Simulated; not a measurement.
The slice is one period of a {110} plane through atoms; its size isn't given.

Level of theory: r2SCAN (plane waves to 500 eV, PAW, scalar-relativistic). Inside the PAW spheres the values are not all-electron values, and peaks at nuclei hang on which shells count as valence.

```
|++++=:.    .:=+++|
|+++=-:.    .:-=++|
|+==-:.      .:-==|
|=--:.        .:--|
|:::..        ..::|
|::...        ...:|
|::::..      ..:::|
|---::.      .::--|
|===-:..    ..:-==|
|#*+=-:.    .:-=+*|
|@%*=-:..  ..:-=*%|
|@@#=-:..  ..:-=#@|
|@%*=-:..  ..:-=*%|
|#*+=-:.    .:-=+*|
|===-:..    ..:-==|
|---::.      .::--|
|::::..      ..:::|
|::...        ...:|
|:::..        ..::|
|=--:.        .:--|
|+==-:.      .:-==|
|+++=-:.    .:-=++|
|++++=:.    .:=+++|
|++++=:.    .:=+++|
```
Scale: ten equal steps from -1.40 (start of ' ') to 1.66 (end of '@'), in the order ' .:-=+*#%@'. Values: log₁₀ of the valence density in e/Å³. The map has 17 points along u (one character each, u = 0 at the left) and 24 along v (v = 0 in the bottom row). The scale is logarithmic, as a density can span decades between atoms and voids.

```
|xx%@%-      -%@%x|
|*%@@#:      :#@@%|
|@@@%=        =%@@|
|%%*=.        .=*%|
|::.            .:|
|....          ...|
|**++=:..  ..:=++*|
|%%%%#+-.  .-+#%%%|
|@@@@%*=.  .=*%@@@|
|*#%@%#+.  .+#%@%#|
|xx#@@%+:  :+%@@#x|
|xx*@@%+:  :+%@@*x|
|xx#@@%+:  :+%@@#x|
|*#%@%#+.  .+#%@%#|
|@@@@%*=.  .=*%@@@|
|%%%%#+-.  .-+#%%%|
|**++=:..  ..:=++*|
|....          ...|
|::.            .:|
|%%*=.        .=*%|
|@@@%=        =%@@|
|*%@@#:      :#@@%|
|xx%@%-      -%@%x|
|xx*@@=      =@@*x|
```
Scale: ten equal steps from 0.06 (start of ' ') to 0.85 (end of '@'), in the order ' .:-=+*#%@'. Values: electron localisation function (ELF). The map has 17 points along u (one character each, u = 0 at the left) and 24 along v (v = 0 in the bottom row). Points within 0.5 Å of a nucleus are blanked (x), as the pseudised field means little there.

**Question.** Which relaxed crystal do these maps come from?
(A) LaSe (rock salt)
(B) PbTe (rock salt)
(C) HfN (rock salt)
(D) TiC (rock salt)

**Answer.** A, LaSe (rock salt). Atoms on the slice: La at (0.00, 0.00); Se at (0.00, 0.50)

All were relaxed with their symmetry unable to fall. HfN is run without spin polarisation. LaSe is run without spin polarisation. Spin-orbit coupling is left out. TiC is run without spin polarisation.
